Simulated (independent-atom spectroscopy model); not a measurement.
Calculated by the mixture rule from the Elam, Ravel and Sieber tables (narrow beam).

Question: What fraction of a narrow beam of 5 keV photons passes 0.00078 mm of ThIr (density 14.996 g/cm³)?

Answer: The formula mass is 424.2 g/mol (xraylib weights).

```tsv
element	atoms	mass fraction	μ/ρ (cm²/g)	product
Th	1	0.5469	887.7	485.5
Ir	1	0.4531	617.8	279.9
```

The sum is μ/ρ = 765.4 cm²/g, so μ = 11480 cm⁻¹ and the transmission is exp(−μt) = 0.408.
